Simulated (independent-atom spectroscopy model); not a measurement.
Simulated: specular X-ray reflectivity by Parratt recursion with Névot-Croce roughness and Henke factors; no beam divergence or background; θ is the grazing angle of incidence, not 2θ. Photon energy 6930.3 eV (λ = 1.7890 Å).

Q: A film of SiO₂ lies on SrTiO₃ (density 5.12 g/cm³, roughness 0.5 nm). What thickness, density and surface roughness give this curve?

(θ (°), log₁₀ R): (0.100, -0.01), (0.150, -0.01), (0.200, -0.02), (0.250, -0.03), (0.300, -0.08), (0.350, -0.32), (0.400, -1.17), (0.450, -1.36), (0.500, -1.51), (0.550, -1.73), (0.600, -2.03), (0.650, -2.47), (0.700, -3.15), (0.750, -4.08), (0.800, -3.37), (0.850, -3.02), (0.900, -2.91), (0.950, -2.92), (1.000, -3.04), (1.050, -3.27), (1.100, -3.64), (1.150, -4.31), (1.200, -5.63), (1.250, -4.38), (1.300, -3.96), (1.350, -3.80), (1.400, -3.78), (1.450, -3.86), (1.500, -4.05), (1.550, -4.37), (1.600, -4.96), (1.650, -6.96), (1.700, -5.28), (1.750, -4.75), (1.800, -4.54), (1.850, -4.49), (1.900, -4.54), (1.950, -4.69), (2.000, -4.97), (2.050, -5.46)

A: The curve was made with thickness 11 nm, density 2.1 g/cm³ and roughness 0.4 nm. In a fit the fringe spacing fixes the thickness, the fringe contrast the density (the film is lighter than the substrate, whose critical angle can dominate), and the decay at high angle the roughness. Three successive clear minima on this grid, from 0.75° to 1.65°, give λ/(2Δsin θ) ≈ 11 nm without a refraction correction.
